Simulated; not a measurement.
Task: Name crystals whose computed values (DFT-r²SCAN with PAW potentials) fall in these windows: B₀ by P(V) fit (GPa) 210 to 250; gap (eV) 0.53 to 0.68; HSE06 gap (eV) 0.96 to 1.2.

Result: 

| crystal | B₀ by P(V) fit (GPa) | gap (eV) | HSE06 gap (eV) |
|---|---|---|---|
| SiOs, P2_13 (Si on 4a, Os on 4a) | 225 | 0.61 | 1.14 |
Others may fit too.

Standing as an ambient phase not checked: SiOs, P2_13 (Si on 4a, Os on 4a). The cell was relaxed under the symmetry of its start. Rows with no word on spin ran without spin polarisation. Scalar-relativistic: spin–orbit coupling is off unless named, which matters more the heavier the elements.

Potentials: the later of the program's two PAW sets.
